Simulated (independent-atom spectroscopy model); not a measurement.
**K₂HgS₂: X-ray fluorescence**

Material: K₂HgS₂, density 3.679 g/cm³ (from a DFT-relaxed cell). Calculated with the Sherman equation for a thick sample under monochromatic light: primary fluorescence only, ideal detector. Only a fixed set of main lines is modelled (Kα, Kβ; from Sc Lℓ, Lη, Lα, Lβ1-4,6,15, Lγ1-3; from Gd Mα and Mβ, which are rough), and Siegbahn partners within 80 eV are merged at their weighted mean. Lines under 1 keV or 0.3 % are left out.

Conditions: 40 keV photons, incidence 45°, take-off 45° from the surface.

```tsv
energy (keV)	assignment	relative intensity	depth (μm)
2.195	Hg Mα1,2	2.4	2.6
2.281	Hg Mβ	1.5	2.8
3.313	K Kα1,2	0.36	1.5
8.722	Hg Lℓ	4.1	13
9.899	Hg Lα2	11.1	17
9.989	Hg Lα1	100.0	18
10.647	Hg Lη	2.0	21
11.481	Hg Lβ6	1.9	25
11.561	Hg Lβ4	14.2	25
11.824	Hg Lβ1	92.1	27
11.923	Hg Lβ2,15	31.8	27
11.992	Hg Lβ3	17.5	27
13.830	Hg Lγ1	13.9	20
14.158	Hg Lγ2	3.0	21
14.262	Hg Lγ3	2.9	17
```

The depth is the 1/e sampling depth of each line in this geometry.

No peak is listed for S: its lines are not excited, lie outside the range or fall under the cut.
